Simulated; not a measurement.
AlB₂ in space group P6/mmm (No. 191; Al on 1a, B on 2d), PBEsol in a plane-wave PAW code, all energies at zero smearing, with the estimated change up to a 700 eV cutoff added, with one set of potentials and settings (totals compare only within such a set). Cell of 3 atoms (1 Al, 2 B): -830.097 eV.

```
element             reference phase  E (eV/atom)
-------  --------------------------  -----------
Al       Fm-3m, 1 atoms in the cell    -524.5512
B        R-3m, 12 atoms in the cell    -152.6704
```

Formation energy per atom, worked out: (-830.097 − 1×(-524.5512) − 2×(-152.6704))/3 = -0.068 eV/atom (-7 kJ per mol of atoms), at 0 K, without zero-point energy or fitted corrections.

The cell was relaxed with PBEsol under the symmetry of its start. The references are the lowest solids computed at this level, not always the standard phases.

Potentials: the earlier of the program's two PAW sets. The files were generated under PBE; for other functionals the program regenerates the frozen cores, and for LDA and PBEsol the local potential too.
